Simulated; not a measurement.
## zincblende-structured FrF

Method: PBEsol, scalar-relativistic; no spin polarisation; PAW, 600 eV, Γ-centred 8×8×8 mesh. The datasets are the program's generated set soft_2.

```
CELL_PARAMETERS angstrom
0.00000 3.38031 3.38031
3.38031 0.00000 3.38031
3.38031 3.38031 0.00000
ATOMIC_POSITIONS crystal
Fr 0.00000 0.00000 0.00000
F 0.25000 0.25000 0.25000
```

The cell came from substitution into a structure type; no database entry of this phase was matched, which doesn't show that none exists.

Task: Sketch the imaginary part of the dielectric function for independent particles (no excitons, no local fields), averaged over directions.

Result: On a grid of 0.25 eV up to 12 eV it peaks at 11.25 eV with ε2 = 3.8; the gap on the mesh is 4.01 eV, and the smallest direct one, where absorption can begin, 4.52 eV.
(ħω (eV), ε2): (0.00, 0.00), (0.50, 0.00), (1.00, 0.00), (1.50, 0.00), (2.00, 0.00), (2.50, 0.00), (3.00, 0.00), (3.50, 0.00), (4.00, 0.00), (4.50, 0.05), (5.00, 0.39), (5.50, 0.51), (6.00, 0.69), (6.50, 1.24), (7.00, 1.23), (7.50, 1.58), (8.00, 0.36), (8.50, 0.39), (9.00, 2.22), (9.50, 1.57), (10.00, 1.50), (10.50, 1.82), (11.00, 3.30), (11.50, 3.22), (12.00, 2.06)

Semilocal functionals make the gap too small and so ε∞ somewhat too large. No spin–orbit coupling, a notable omission for heavy elements.

Timing: the PBEsol single point behind this (2 atoms in its input) took 13 s on 4 threads (processor not recorded). The program was a development build.
